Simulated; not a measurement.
VGe₂ in space group P6/mmm (No. 191; V on 1a, Ge on 2d) at seven volumes, PBE in a plane-wave PAW code, shape and atoms relaxed at each. One row is withheld.

```
V (Å³/atom)  P (GPa)
-----------  -------
14.277         12.57
14.747          7.71
15.218          3.52
15.689          0.00
16.159         -2.94
16.630             ?
17.101         -7.56
```

Question: Fit the shown pressures and predict the withheld one.

Answer: P = (3/2)B₀(x^(7/2) − x^(5/2))[1 + (3/4)(B′ − 4)(x − 1)] with x = (V₀/V)^(2/3). Least squares on the six rows gives V₀ = 15.692 Å³/atom, B₀ = 107 GPa, B′ = 4.60. At V = 16.630, x = 0.9620 and P = -5.44 GPa. The run itself gave -5.43 GPa.

A made-up cell: these elements were put on the sites of a structure type; neither database checked (COD, Materials Project) lists it. Whether it is the stable phase at ambient conditions was not checked. Symmetry was held in the PBE relaxation; whether a distortion lowers the energy is not shown. The workflow began spin-polarised and lost its moments.

Potentials: the later of the program's two PAW sets.
